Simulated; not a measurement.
CeO2:
```yaml
crystal:
  lattice:
    - [0.00000, 2.67933, 2.67933]
    - [2.67933, 0.00000, 2.67933]
    - [2.67933, 2.67933, 0.00000]
  atoms:
    - { symbol: Ce, position: [0.00000, 0.00000, 0.00000] }
    - { symbol: O, position: [0.25000, 0.25000, 0.25000] }
    - { symbol: O, position: [0.75000, 0.75000, 0.75000] }
```

Relaxed with LDA.

Q: Give the optical modes at the zone centre with their infrared and Raman activity from DFPT, DFT-LDA with PAW potentials.

A: Transverse frequencies, without the LO–TO term; a row sums one degenerate level.

```
ω (cm⁻¹)  degeneracy  IR ((D/Å)²/amu)  Raman (Å⁴/amu)  activity  symmetry
--------  ----------  ---------------  --------------  --------  --------
293                3            88.41               0        IR       T1u
447                3             0.00            1200     Raman       T2g
```

Q: How high does the top mode go among those that the LO–TO term moves?

A: 546 cm⁻¹ for q along x.

Space group Fm-3m (fluorite). The LDA relaxation kept the symmetry of its start; phonons on a q-mesh show no instability. No spin polarisation was allowed. The 4f shell is in the valence. No Hubbard U is applied. Scalar-relativistic: spin–orbit coupling is off unless named, which matters more the heavier the elements.

Potentials: the later of the program's two PAW sets.
